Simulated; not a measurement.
Here is the system:

BeSnN$_{2}$:
```cif
data_Be3N6Sn3
_chemical_formula_sum 'Sn3 Be3 N6'
_space_group_name_H-M_alt 'R-3m :H'
_space_group_IT_number 166
_space_group_name_Hall '-R 3 2"'
_cell_length_a 3.29104
_cell_length_b 3.29104
_cell_length_c 15.76417
_cell_angle_alpha 90.000
_cell_angle_beta 90.000
_cell_angle_gamma 120.000
loop_
_atom_site_label
_atom_site_type_symbol
_atom_site_symmetry_multiplicity
_atom_site_Wyckoff_symbol
_atom_site_fract_x
_atom_site_fract_y
_atom_site_fract_z
_atom_site_occupancy
Sn1 Sn 3 b 0.00000 0.00000 0.50000 1
Be1 Be 3 a 0.00000 0.00000 0.00000 1
N1 N 6 c 0.00000 0.00000 0.09701 1
```
(The calculation used a cell of 4 atoms; values per cell refer to that cell.)

This is the PBEsol-relaxed structure.

### Question
All from the unnamed program at the PBEsol level (PAW), unless another level is named. Give the electronic dielectric constant ε∞ (DFPT).

### Answer
6.51 (xx = yy), 5.81 (zz).

### Question
What about the Born charges (a third of the trace)?

### Answer
Sn +3.99, Be +1.56, N -2.78 e.

The start of the workflow was typed in or built on a structure type; neither database checked (COD, Materials Project) lists it. Whether it is the stable phase at ambient conditions was not checked. The PBEsol relaxation kept the symmetry of its start; of distortions, only those at the zone centre were tested. Spin–orbit coupling is left out wherever it is not named.

Potentials: the earlier of the program's two PAW sets. The files were generated under PBE; for other functionals the program regenerates the frozen cores, and for LDA and PBEsol the local potential too.
